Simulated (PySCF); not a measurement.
# HBrSe (SMILES [SeH]Br): properties at several levels of theory

**Molecular properties.** Dipole moment: 1.10 D (PBE/def2-TZVPD, PySCF) [1]. Dipole moment: 1.25 D (ωB97X/def2-TZVPD, PySCF) [1]. Highest occupied level: -5.86 eV (PBE/def2-TZVPD, PySCF) [1]. Highest occupied level: -9.33 eV (ωB97X/def2-TZVPD, PySCF) [1]. Mean static polarisability: 53.9 bohr³ (PBE/def2-TZVPD, PySCF) [1]. Mean static polarisability: 52.6 bohr³ (ωB97X/def2-TZVPD, PySCF) [1]. Orbital gap: 2.16 eV (PBE/def2-TZVPD, PySCF) [1]. Orbital gap: 8.63 eV (ωB97X/def2-TZVPD, PySCF) [1].

[1] gas phase, geometry B3LYP-D3(BJ)/def2-TZVP.

Each value carries the errors of the level beside it; levels differ from row to row.
